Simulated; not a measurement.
A structure of PbS relaxed with PBEsol (plane waves to 420 eV, PAW, scalar-relativistic); single points at other levels follow on the same geometry (PAW; HSE06 at 420 eV on a 6×6×6 k-mesh; no spin-orbit coupling). Space group Cmcm (No. 63).

```
PbS
1.0
    2.04874    -5.79489     0.00000
    2.04874     5.79489     0.00000
    0.00000     0.00000     4.23615
S Pb
2 2
Direct
  0.64105   0.35895   0.75000
  0.35895   0.64105   0.25000
  0.87306   0.12694   0.75000
  0.12694   0.87306   0.25000
```

```json
[
 {"level": "PBEsol", "gap (eV)": "0.98", "kind": "indirect", "conduction minimum": "27 % of the way from Σ0 to Γ"},
 {"level": "HSE06", "gap (eV)": "___", "kind": "–", "conduction minimum": "___"}
]
```

Question: Fill in the missing entries.

Answer: 
- HSE06, gap (eV): 1.60
- HSE06, conduction minimum: Y

HSE06 gaps come from a coarse mesh plus a few chosen points, so they may be too large. No spin polarisation in the result.

The run could not lose the symmetry of its start.

The first start was generated by placing the elements on the sites of a structure type. Materials Project lists a structure of PbS in the same space group, Cmcm (No. 63); the sites were not compared with it, nor with measured phases. Known forms of PbS include space group No. 225.
